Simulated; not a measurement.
## Si$_{2}$Os: stationary points along a deformation path

Level of theory: DFT PBE, scalar-relativistic, plane waves, PAW. Settings: plane waves to 420 eV, k-mesh 18×18×8 (Γ-centred), Gaussian smearing 0.15 eV. Spin–orbit coupling is left out, which matters for the heavy elements here. No spin polarisation. Energies are free energies at this smearing, counted from the undisturbed cell; pressure is positive in compression.

Reference structure (relaxed at this level; it needn't be the usual structure):

```xyz
6
Lattice="4.3535 -1.5040 0.0052 4.3535 1.5040 0.0052 -3.6409 0.0000 6.5647" Properties=species:S:1:pos:R:3 pbc="T T T"
Si    2.0109    0.0000    5.8825
Si    3.0551    0.0000    0.6925
Si   -0.6898    0.0000    3.4676
Si    5.7558    0.0000    3.1075
Os    4.4516    0.0000    5.2477
Os    0.6143    0.0000    1.3273
```

At fixed volume and fractional coordinates, lengths along (0.000, 0.000, 1.000) are scaled against those across it; ρ is that ratio over its starting value. V = 14.337 Å³/atom. Δσ is the stress along the axis less the mean stress across it (compression positive).

```csv
ρ,ΔE (meV/atom),Δσ (GPa),space group
0.850,206.1,38.51,C2/m
0.920,58.7,22.81,C2/m
0.960,14.5,11.75,C2/m
1.000,0.0,0.03,C2/m
1.100,82.6,-29.27,C2/m
1.200,300.1,-53.26,C2/m
```

Task: How does the stress give the slope of the energy, and where is the energy stationary?

Result: Along the path d ln(length) is 2/3 d ln ρ on the axis and −1/3 d ln ρ across it, so dE/d ln ρ = −(2/3) V Δσ: the energy falls with ρ where Δσ is positive. Δσ vanishes or changes sign between ρ = 1.000 and 1.100, a minimum (near 1.00 by linear interpolation). Pairs of stationary points between two samples would go unseen, and could change a minimum read from distant neighbours into a maximum.

Task: Integrate that slope from ρ = 1 to 1.200 by the trapezoid rule.

Result: With V/N in Å³ and 1 eV/Å³ = 160.2 GPa the slopes at ρ = 1.000, 1.100, 1.200 are -2, 1746, 3178 meV/atom per unit of ln ρ. The steps add 83.1 + 214.2 = 297.3 meV/atom, against 300.1 from the energies; the trapezoid rule misses the curvature of the slope within each step.

Forces appear on the atoms along this scan, and letting them relax would lower the energy and soften the response. 

Cost: 6 runs of about 8.8 core-minutes in all, on AMD EPYC 7R43 (Zen 3) (shared hosts).